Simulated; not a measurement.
Li$_{3}$Sb:
```
Li3Sb
1.0
    0.00000     3.27479     3.27479
    3.27479     0.00000     3.27479
    3.27479     3.27479     0.00000
Li Sb
3 1
Cartesian
  3.27479   3.27479   3.27479
  4.91219   4.91219   4.91219
  1.63740   1.63740   1.63740
  0.00000   0.00000   0.00000
```

Relaxed with PBE. Special points in fractions of this cell's reciprocal vectors: Γ (0.000, 0.000, 0.000); X (0.500, 0.000, 0.500); U (0.625, 0.250, 0.625); K (0.375, 0.375, 0.750); L (0.500, 0.500, 0.500); W (0.500, 0.250, 0.750).

Question: List the band energies nearest the valence-band maximum at these points for DFT-PBE with PAW potentials.

Answer: In eV from the valence-band maximum; about four levels below and three above (degenerate sets whole), none deeper than 8.9 eV; points with the same levels are listed once.

```json
[
 {"k": "Γ", "below": "-0.01 -0.01 -0.01", "above": "2.28 2.98 2.98 2.98"},
 {"k": "X", "below": "-8.36 -3.35 -2.16 -2.16", "above": "0.71 3.02 6.99 6.99"},
 {"k": "U", "below": "-8.38 -3.08 -2.94 -1.78", "above": "1.51 4.35 5.25"},
 {"k": "L", "below": "-8.63 -3.82 -0.65 -0.65", "above": "2.22 2.22 2.33"},
 {"k": "W", "below": "-8.35 -2.85 -2.85 -2.50", "above": "2.86 3.38 5.03 5.03"}
]
```

Space group Fm-3m. The workflow started from a Materials Project entry (that database holds measured and hypothetical structures alike); the Crystallography Open Database files this formula in space group No. 225, but the cells were not matched. Whether it is the stable phase at ambient conditions was not checked. The PBE relaxation kept the symmetry of its start; whether a distortion lowers the energy is not shown. Scalar-relativistic: spin–orbit coupling is off unless named, which matters more the heavier the elements.

Potentials: the later of the program's two PAW sets.
